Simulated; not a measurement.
ZnSe (zinc blende, F-43m) under volume change, LDA in a plane-wave PAW code, scaled uniformly.

```csv
V (Å³/atom),E − E(relaxed) (meV/atom),P (GPa),gap on the k-mesh (eV)
19.629,46.5,8.38,1.65
20.276,19.5,5.10,1.51
20.923,4.6,2.34,1.37
21.570,0.0,0.00,1.25
22.217,4.1,-1.98,1.13
22.864,15.6,-3.66,1.01
23.512,33.3,-5.08,0.90
```

Question: What does a third-order Birch–Murnaghan fit give for V₀, B₀ and B′?

Answer: V₀ = 21.57 Å³/atom, B₀ = 71.7 GPa, B′ = 4.6.

Question: How does the gap respond to pressure near equilibrium?

Answer: dE_g/d ln V ≈ -4.1 eV, so dE_g/dP = −(dE_g/d ln V)/B₀ ≈ 58 meV/GPa (for the gap sampled on this mesh).

The cell was relaxed with LDA under the symmetry of its start. Spin–orbit coupling is left out wherever it is not named.

Potentials: the earlier of the program's two PAW sets. The files were generated under PBE; for other functionals the program regenerates the frozen cores, and for LDA and PBEsol the local potential too.
